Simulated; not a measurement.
This input for TlAt in the CsCl-type structure was spoiled on purpose:

```yaml
crystal:
  lattice:
    - [4.3618923389, 0.0, 0.0]
    - [0.0, 4.3618923389, 0.0]
    - [0.0, 0.0, 4.3618923389]
  atoms:
    - { symbol: Tl, position: [0.0, 0.0, 0.0] }
    - { symbol: At, position: [0.5, 0.5, 0.5] }
basis:
  ecutwfc: 600
  ecutrho_ratio: 5
kpoints:
  mp_grid: { grid: [6, 6, 6] }
hamiltonian:
  xc: pbe
scf:
  max_iter: 50
output:
  forces: true
  stress: true
```

Launched as:
```sh
dft run input.yaml --threads 2 --pin off --max-ram 3072MiB --backend cpu --events-out ev --progress --plain --runs-dir out
```

Question: What is wrong with it?

Answer: No occupation method. Against the sound input: scf.occupations: {"method": "gaussian", "width": 0.05} → null (the cap on iterations is only a precaution).

What the program printed:

```
Error: YAML parse error: `scf.occupations.method` is required: fixed only where the cell keeps a band gap throughout the run, explicit beside scf.occupations.values (under evaluate: without them), else a smearing such as fermi_dirac (scf.occupations.width is optional; its entry in the input reference gives the default)
```

The input was refused before any iteration. Run time: 0.02 s on 2 threads of Arm Neoverse V2, with other jobs on the host, peak memory 0.022 GiB. The run before the change (PBE, 600 eV, 6×6×6 mesh) gave:

```tsv
run	P (GPa)	gap on the mesh (eV)	cell moment (μB)	largest force component (eV/Å)
sound	0.0	1.36	–	0.000
```

The cell came from substitution into a structure type; whether the compound takes it is for experiment to say.

Of that run: Semilocal functionals underestimate band gaps, commonly by a third or more. The cutoff lies a little under the one recommended for one of the datasets.
